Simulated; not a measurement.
The calculation used an electronic-structure code, DFT PBE, scalar-relativistic, plane waves, PAW. Cutoff 420 eV, Γ-centred meshes of about 0.25 Å⁻¹ or finer for metals and 0.3 Å⁻¹ for insulators (2π included), Gaussian smearing. Collinear spin where magnetic atoms keep a moment.

A search for MgVSe3 relaxed 18 candidates briefly (structure types from databases with the species swapped, cells proposed by chemical analogy and random cells on Wyckoff sites, of up to 10 atoms) and refined the best few.

The zero of energy is the elements' standard structures at the same level; no fitted shifts are applied.

Q: Which structure came out lowest?

A: Space group R-3 (No. 148), trigonal, a = 6.526 Å, c = 17.730 Å. Around Mg lie 6 Se at 2.67–2.78 Å and 1 V at 3.20 Å; around V lie 6 Se at 2.50–2.55 Å and 1 Mg at 3.20 Å; around Se lie 2 V at 2.50–2.55 Å and 2 Mg at 2.67–2.78 Å. It came from a cell proposed by chemical analogy (R-3). The next of the refined candidates, in R3c (No. 161), is level with it within the noise. Its energy over the elements is −0.77 eV/atom, and it has no gap on the mesh, with ferromagnetic moments up to 1.2 μB. Its phonons weren't computed.

Space group R-3:H (No. 148). a = 6.526 Å, b = 6.526 Å, c = 17.730 Å, α = 90.00°, β = 90.00°, γ = 120.00°
```json
{"atom": "Mg", "site": "6c", "symmetry": "3.", "x": "0.3333", "y": "0.6667", "z": "0.3174"}
{"atom": "V", "site": "6c", "symmetry": "3.", "x": "0.6667", "y": "0.3333", "z": "0.1645"}
{"atom": "Se", "site": "18f", "symmetry": "1", "x": "0.6939", "y": "0.0264", "z": "0.2458"}
```

It is the lowest that this search found, not a proven ground state; larger cells weren't tried, and a mixture of other phases may lie lower. No Hubbard U is applied to the 3d shell of V. The reference form of Se is held partly by dispersion forces, which this level lacks. Another magnetic order may lie lower. The runs of the search kept here took about 150 CPU minutes on Intel(R) Xeon(R) Platinum 8488C (Sapphire Rapids), a shared host. Some candidate types were left out of the draw beforehand, so a known form may be missing.
